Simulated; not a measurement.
Computed properties of K3Sb

K$_{3}$Sb in space group Fm-3m (No. 225; K on 4b, K on 8c, Sb on 4a), a = b = c = 8.453 Å, α = β = γ = 90.00°; the cell used has 4 atoms.

Space group Fm-3m (No. 225); conventional cell a = 8.453 Å, b = 8.453 Å, c = 8.453 Å, α = 90.00°, β = 90.00°, γ = 90.00°.

Method: r²SCAN in a plane-wave PAW code. The cell and atoms are relaxed at this level. Other levels are named where they apply.

Cell and energy:

* **Volume per atom**: 37.75 Å³
* **Density**: 2.63 g/cm³
* **Formation energy from the elements (no fitted shifts)**: -0.54 eV/atom

Electronic structure:

Band gap: 1.34 eV (direct)
Valence-band maximum: at Γ
Conduction-band minimum: at Γ
Electron effective mass: 0.16 mₑ (isotropic)
Electron effective mass with spin–orbit coupling: 0.16 mₑ (isotropic)
Weight of the conduction-edge state by species (Voronoi cells): K 81 %, Sb 19 %
Hole effective mass, band 1 of 3 at the edge: 13 along [100], 13 along [110], 5.5 along [111] (mₑ)
Hole effective mass, band 2 of 3 at the edge: 13 along [100], 4.2 along [110], 5.5 along [111] (mₑ)
Hole effective mass, band 3 of 3 at the edge: 0.21 along [100], 0.22 along [110], 0.22 along [111] (mₑ)
Hole effective mass with spin–orbit coupling, band 1 of 2 at the edge: 12 along [100], 6.0 along [110], 5.2 along [111] (mₑ)
Hole effective mass with spin–orbit coupling, band 2 of 2 at the edge: 0.27 along [100], 0.28 along [110], 0.28 along [111] (mₑ)
Weight of the valence-edge state by species (Voronoi cells): Sb 73 %, K 27 %
HSE06 gap on the r²SCAN cell: 1.36 eV
Gap with spin–orbit coupling: 1.20 eV

Mechanics:

- Bulk modulus (Birch–Murnaghan fit): 150 kbar
- Pressure derivative B′: 4.3

Charges:

* **Bader charges**: K +0.70 to +0.73, Sb -2.13 e

The first step of the workflow began from a Materials Project structure, measured or hypothetical; the Crystallography Open Database files this formula in space group No. 225, but the cells were not matched. Whether it is the stable phase at ambient conditions was not checked. The r²SCAN relaxation kept the symmetry of its start; whether a distortion lowers the energy is not shown. The references are the lowest solids computed at this level, not always the standard phases. Scalar-relativistic: spin–orbit coupling is off unless named, which matters more the heavier the elements.

Potentials: the later of the program's two PAW sets.
